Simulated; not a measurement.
**Is this InGe2O2 stable against decomposition?**

The calculation used DFT PBE, scalar-relativistic, plane waves, PAW. All cells share a 420 eV cutoff and Γ-centred k meshes spaced at most about 0.3 Å⁻¹ (about 0.25 or finer for metals, 2π included). No spin polarisation.

Formation energies are uncorrected and refer to the elements' standard structures at the same level (O₂ as a molecule).

These are static total energies at zero pressure. In InGe2O2 P4/mmm an odd number of electrons in the primitive cell allows no gap without spin; a larger cell or a magnetic state could open one.

The competitors are the elements and 7 reference phases of this chemical system (from databases or known types: GeO2, In2Ge2O7, In2O, In2O3, In3Ge, InO, InO2), relaxed at the same level; other known phases may be missing.

The candidate was reached from: random cell.

```yaml
crystal:
  lattice:
    - [4.36473, 0.00000, 0.00000]
    - [0.00000, 4.36473, 0.00000]
    - [0.00000, 0.00000, 5.59083]
  atoms:
    - { symbol: In, position: [0.00000, 0.00000, 0.50000] }
    - { symbol: Ge, position: [0.00000, 0.00000, 0.00000] }
    - { symbol: Ge, position: [0.50000, 0.50000, 0.00000] }
    - { symbol: O, position: [0.50000, 0.00000, 0.00000] }
    - { symbol: O, position: [0.00000, 0.50000, 0.00000] }
```

Task: Is it stable, and against what?

Result: Not stable. Its formation energy is -0.277 eV/atom. The lowest competing mixture at this composition is this:

```csv
phase,space group,source,share of atoms,ΔE_f (eV/atom)
Ge,-,element,0.3500,-0.0032
In2O3,Ia-3 (No. 206),Materials Project,0.3750,-1.556
In2Ge2O7,C2/m (No. 12),COD,0.2750,-1.592
```

The lowest database cell of Ge (-0.0032) lies slightly below the reference, hence the non-zero entry.

The mixture lies at -1.022 eV/atom, and the candidate lies 0.74 eV/atom above it (0.75 eV/atom from unrounded values). The candidate matches no cell in the subsets of the Crystallography Open Database and the Materials Project at hand. A phase this far over the hull is unlikely to be made.
